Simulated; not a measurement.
A starting guess for Os:

```yaml
crystal:
  lattice:
    - [0.00000, 2.81576, 2.81576]
    - [2.81576, 0.00000, 2.81576]
    - [2.81576, 2.81576, 0.00000]
  atoms:
    - { symbol: Os, position: [0.00000, 0.00000, 0.00000] }
    - { symbol: Os, position: [0.25000, 0.25000, 0.25000] }
```

Q: What pressure does the unnamed program at the PBE level (PAW) find here?

A: -7.6 GPa.

Q: Cell and atoms are relaxed under the start's symmetry. What changes?

A: The volume shrinks by 4.0 % and the energy changes by -22 meV/atom; space group Fd-3m. Structure at the end of this first relaxation, on a coarse k-mesh:
```yaml
crystal:
  lattice:
    - [0.00000, 2.77797, 2.77797]
    - [2.77797, 0.00000, 2.77797]
    - [2.77797, 2.77797, 0.00000]
  atoms:
    - { symbol: Os, position: [0.00000, 0.00000, 0.00000] }
    - { symbol: Os, position: [0.25000, 0.25000, 0.25000] }
```

The start of the workflow was typed in or built on a structure type; neither database checked (COD, Materials Project) lists it. It is not the phase usual at ambient conditions (space group No. 194). The PBE relaxation kept the symmetry of its start; its stability against distortions is not shown here. The run is not spin-polarised. Scalar-relativistic: spin–orbit coupling is off unless named, which matters more the heavier the elements.

Potentials: the later of the program's two PAW sets.
